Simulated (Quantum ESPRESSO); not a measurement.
Field gradients of LaOF from the PAW reconstruction of the field gradient on a scalar-relativistic PBE ground state (a modified build of Quantum ESPRESSO, JTH datasets). The input of pw.x:

```
&CONTROL
  calculation = 'scf'
  prefix = 'x'
  pseudo_dir = './pseudo'
  outdir = './out'
  tprnfor = .true.
/
&SYSTEM
  ibrav = 0
  nat = 6
  ntyp = 3
  ecutwfc = 60
  ecutrho = 240
  occupations = 'fixed'
  nbnd = 28
/
&ELECTRONS
  conv_thr = 1e-11
/
ATOMIC_SPECIES
La 138.905 La.GGA_PBE-JTH.UPF
O 15.999 O.GGA_PBE-JTH.UPF
F 18.998 F.GGA_PBE-JTH.UPF
CELL_PARAMETERS angstrom
    2.021130032757     1.166899968480     6.725897000000
   -2.021130032757     1.166899968480     6.725897000000
   -0.000000000000    -2.333799936959     6.725897000000
ATOMIC_POSITIONS crystal
La     0.741900000000     0.741900000000     0.741900000000
La     0.258100000000     0.258100000000     0.258100000000
O      0.622707000000     0.622707000000     0.622707000000
O      0.377293000000     0.377293000000     0.377293000000
F      0.872642387380     0.872642387380     0.872642387380
F      0.127357612620     0.127357612620     0.127357612620
K_POINTS automatic
7 7 7 0 0 0
```
The cell was made here from a computed Materials Project entry: F5 and its equivalents moved by 0.04 Å along (0.00, 0.00, 1.00), space group kept. The parent is LaOF in R-3m; whether this form has been observed was not checked. Stability against distortions was not tested. The run has no spin polarisation.

Vzz is the sum of three terms, each taken along its main axis: the smooth valence density, the ions (nucleus and frozen core) with the augmentation charges of all other spheres, and the all-electron minus smooth density in the atom's own sphere. The split hangs on the datasets.  Cores are frozen. Against all-electron runs on small test molecules, this scheme's |Vzz| missed by −2 to +6 % on O, −6 to +4 % (−29 % in KF) on F. La had no test against all-electron runs. Spin–orbit coupling is left out, a limit on La.

```tsv
site	smooth valence density	ions and other spheres	own sphere	Vzz (a.u.)
La (atoms 1, 2)	0.012	-0.011	[?]	[?]
O (atoms 3, 4)	0.044	-0.050	[?]	[?]
F (atoms 5, 6)	-0.029	0.040	[?]	[?]
```

Task: Fill in the missing entries.

Result: 
- La (atoms 1, 2), own sphere: 0.383
- La (atoms 1, 2), Vzz (a.u.): 0.384
- O (atoms 3, 4), own sphere: -0.018
- O (atoms 3, 4), Vzz (a.u.): -0.024
- F (atoms 5, 6), own sphere: 0.057
- F (atoms 5, 6), Vzz (a.u.): 0.068
